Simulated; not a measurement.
TaC (rock salt)

```yaml
crystal:
  lattice:
    - [0.00000, 4.46231, 4.46231]
    - [2.23115, 2.23115, 4.46231]
    - [2.23115, 2.23115, 0.00000]
  atoms:
    - { symbol: C, position: [0.00000, 0.00000, 0.00000] }
    - { symbol: C, position: [0.50000, 0.00000, 0.00000] }
    - { symbol: Ta, position: [0.00000, 0.50000, 0.50000] }
    - { symbol: Ta, position: [0.50000, 0.50000, 0.50000] }
```

A phonon eigenvector at X = (0.5, 0.5, 0.0) is frozen into this cell: atom i moves by Q times the vector below, so Q is the largest atomic displacement, in Å. The cell is held. (q is in reciprocal vectors of the primitive cell; the cell shown is doubled to hold the pattern.)

```csv
atom,x,y,z
C1,0.000,0.000,-0.247
C2,0.000,0.000,0.247
Ta3,0.000,0.000,-1.000
Ta4,0.000,0.000,1.000
```

All values below come from r2SCAN (plane waves to 500 eV, PAW, scalar-relativistic). k mesh 18×18×18 (Γ-centred), Fermi-Dirac smearing 0.05 eV. With partly filled bands, energies and forces of such displacements shift with the k mesh and the smearing. Spin-orbit coupling is left out, though Ta is heavy. TaC is run without spin polarisation. TaC was relaxed with its symmetry unable to fall.

| Q (Å) | −dE/dQ from forces (eV/Å) |
|---|---|
| -0.100 | 4.207 |
| -0.083 | 3.441 |
| -0.067 | 2.705 |
| -0.050 | 2.002 |
| -0.033 | 1.324 |
| -0.017 | 0.660 |
| 0.000 | 0.000 |
| 0.017 | -0.660 |
| 0.033 | -1.324 |
| 0.050 | -2.002 |
| 0.067 | -2.705 |
| 0.083 | -3.441 |
| 0.100 | -4.207 |

Q: What harmonic wavenumber does the curvature at Q = 0 give?

A: 172 cm⁻¹. E″ = 39.51 eV/Å², M = Σ mᵢ|uᵢ|² = 363.4 u, ν̃ = 521.5·√(|E″|/M).

(A displaced cell: forces are minus the slopes of the energy, force constants its curvatures, and phonons follow from these.)
